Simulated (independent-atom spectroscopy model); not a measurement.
**Angle-resolved photoemission from 3.6 nm ZnSe on GaAs**

Simulated: angle-resolved photoelectron peak ratio of a uniform film on a substrate, with effective attenuation lengths from TPP-2M inelastic mean free paths (nominal band gaps) corrected for elastic scattering by the single-scattering albedo, Dirac-Hartree-Slater cross sections, magic-angle geometry in the dipole approximation. Angles are from the surface normal. Film ZnSe (4.72 g/cm³) on GaAs (5.32 g/cm³), photon energy 1486.7 eV, peaks Zn 2p3/2 (film) and Ga 2p3/2 (substrate).

Attenuation lengths: 0.919 nm for the film peak in the film, 0.782 nm for the substrate peak in the film and 0.826 nm in the substrate.

The ratio is R = R∞·[1 − exp(−d/(L_f cos θ))]/exp(−d/(L_s cos θ)), with L_f and L_s the first two lengths and R∞ = 0.8790 the ratio of the bulk signals, which holds the third.

```
emission angle (°)  film/substrate ratio
                 0                  86.0
                10                  92.4
                20                   116
                30                   177
```
